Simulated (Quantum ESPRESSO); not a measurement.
Field gradients of SiS$_{2}$ from the PAW reconstruction of the field gradient on a scalar-relativistic PBE ground state (a modified build of Quantum ESPRESSO, JTH datasets). The input of pw.x:

```
&CONTROL
  calculation = 'scf'
  prefix = 'x'
  pseudo_dir = './pseudo'
  outdir = './out'
  tprnfor = .true.
/
&SYSTEM
  ibrav = 0
  nat = 12
  ntyp = 2
  ecutwfc = 40
  ecutrho = 160
  occupations = 'fixed'
  nbnd = 36
/
&ELECTRONS
  conv_thr = 1e-11
/
ATOMIC_SPECIES
Si 28.085 Si.GGA_PBE-JTH.UPF
S 32.060 S.GGA_PBE-JTH.UPF
CELL_PARAMETERS angstrom
    6.423980000000     0.000000000000     0.000000000000
    0.000000000000     7.946860000000     0.000000000000
   -1.429804000000     0.000000000000     5.703070000000
ATOMIC_POSITIONS crystal
Si     0.116590000000     0.364530000000     0.612570000000
Si     0.883410000000     0.635470000000     0.387430000000
Si     0.883410000000     0.864530000000     0.887430000000
Si     0.116590000000     0.135470000000     0.112570000000
S      0.221380000000     0.603220000000     0.514380000000
S      0.778620000000     0.396780000000     0.485620000000
S      0.778620000000     0.103220000000     0.985620000000
S      0.221380000000     0.896780000000     0.014380000000
S      0.242270000000     0.146440000000     0.484160000000
S      0.757730000000     0.853560000000     0.515840000000
S      0.757730000000     0.646440000000     0.015840000000
S      0.242270000000     0.353560000000     0.984160000000
K_POINTS automatic
4 3 4 0 0 0
```
The cell comes from the Materials Project (a computed structure). It is SiS2 in P2₁/c; whether this form has been observed was not checked. Stability against distortions was not tested. Forces on the atoms reach 0.24 eV/Å at this level. The layers lie 3.2 Å apart; this gap hangs on dispersion, and neither it nor the stacking was checked against the measured crystal.

Vzz is the sum of three terms, each taken along its main axis: the smooth valence density, the ions (nucleus and frozen core) with the augmentation charges of all other spheres, and the all-electron minus smooth density in the atom's own sphere. The split hangs on the datasets.  Cores are frozen. Against all-electron runs on small test molecules, this scheme's |Vzz| missed by −6 % on Si, −3 % on S.

```tsv
site	smooth valence density	ions and other spheres	own sphere	Vzz (a.u.)
Si (atoms 1, 2, 3, 4)	0.085	-0.077	(withheld)	(withheld)
S1 (atoms 5, 6, 7, 8)	0.042	-0.132	(withheld)	(withheld)
S2 (atoms 9, 10, 11, 12)	0.053	-0.148	(withheld)	(withheld)
```

**Question.** Some entries are withheld; supply them.

**Answer.** 
- Si (atoms 1, 2, 3, 4), own sphere: 0.060
- Si (atoms 1, 2, 3, 4), Vzz (a.u.): 0.069
- S1 (atoms 5, 6, 7, 8), own sphere: -1.205
- S1 (atoms 5, 6, 7, 8), Vzz (a.u.): -1.294
- S2 (atoms 9, 10, 11, 12), own sphere: -1.277
- S2 (atoms 9, 10, 11, 12), Vzz (a.u.): -1.372
